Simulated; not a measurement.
WS: computed property card

WS:
```cif
data_SW
_chemical_formula_sum 'W1 S1'
_space_group_name_H-M_alt 'P-6m2'
_space_group_IT_number 187
_space_group_name_Hall 'P -6 2'
_cell_length_a 3.07869
_cell_length_b 3.07869
_cell_length_c 3.42474
_cell_angle_alpha 90.000
_cell_angle_beta 90.000
_cell_angle_gamma 120.000
loop_
_atom_site_label
_atom_site_type_symbol
_atom_site_symmetry_multiplicity
_atom_site_Wyckoff_symbol
_atom_site_fract_x
_atom_site_fract_y
_atom_site_fract_z
_atom_site_occupancy
W1 W 1 a 0.00000 0.00000 0.00000 1
S1 S 1 d 0.33333 0.66667 0.50000 1
```

Space group P-6m2 (No. 187); conventional cell a = b = 3.079 Å, c = 3.425 Å, α = β = 90.00°, γ = 120.00°.

Method: DFT-PBEsol with PAW potentials. The cell and atoms are relaxed at this level. Other levels are named where they apply.

Cell and energy:

- Volume per atom = 14.06 Å³
- Density = 12.75 g/cm³
- Formation energy from the elements (no fitted shifts) = 0.001 eV/atom

Electronic structure:

* **Electronic character**: metallic (no gap)
* **Density of states at the Fermi level**: 0.90 states/eV per atom (mean over ±0.08 eV)
* **Gap with spin–orbit coupling**: none (metallic)

Magnetism:

Magnetic order: non-magnetic (starting moments vanished)

Mechanics:

- Bulk modulus (Birch–Murnaghan fit) = 236 GPa
- Pressure derivative B′ = 4.8

Phonons:

Highest zone-centre frequency: 9.51 THz
Zone-centre stability: no imaginary mode at Γ

The start of the workflow was typed in or built on a structure type; neither database checked (COD, Materials Project) lists it. Its standing as an ambient phase is unchecked. The cell was relaxed with PBEsol under the symmetry of its start. The workflow began spin-polarised and lost its moments. As this level gives no gap, phonon frequencies hold no LO–TO term and depend on the k-mesh and smearing (Fermi–Dirac, 0.1 eV here). The references are the lowest solids computed at this level, not always the standard phases. Scalar-relativistic: spin–orbit coupling is off unless named, which matters more the heavier the elements.

Potentials: the earlier of the program's two PAW sets. The files were generated under PBE; for other functionals the program regenerates the frozen cores, and for LDA and PBEsol the local potential too.
